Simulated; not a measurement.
## Is this Zr₇B stable against decomposition?

Theory: DFT PBE, scalar-relativistic, plane waves, PAW. All cells share a 420 eV cutoff and Γ-centred k meshes spaced about 0.3 Å⁻¹ or finer (0.25 for metals, 2π included). No spin polarisation.

Formation energies are uncorrected and refer to the elements' standard structures at the same level.

All energies are static (0 K, no zero-point motion).

The competitors are the elements and 3 reference phases of this chemical system (from databases or known types: ZrB, ZrB12, ZrB2), relaxed at the same level; other known phases may be missing.

The candidate was reached from: a cell proposed by chemical analogy.

```
Zr B
1.0
     3.30602    0.00000    0.00000
    -1.65301    2.86309    0.00000
     0.00000    0.00000   18.32633
Zr B
7 1
Direct
  0.66667 0.33333 0.92581
  0.33333 0.66667 0.07419
  0.66667 0.33333 0.22389
  0.33333 0.66667 0.36039
  0.33333 0.66667 0.77611
  0.66667 0.33333 0.63961
  0.00000 0.00000 0.50000
  0.00000 0.00000 0.00000
```

Task: Into what would it decompose?

Result: Its formation energy is -0.059 eV/atom. The lowest competing mixture at this composition is this:

```
phase       space group             source  share of atoms  ΔE_f (eV/atom)
   Zr                 -            element          0.8125         -0.0009
 ZrB2  P6/mmm (No. 191)  Materials Project          0.1875          -1.019
```

The lowest database cell of Zr (-0.0009) lies slightly below the reference, hence the non-zero entry.

The mixture lies at -0.192 eV/atom, and the candidate lies 133 meV/atom above it. It is metastable at best. Phonons aren't part of this comparison.
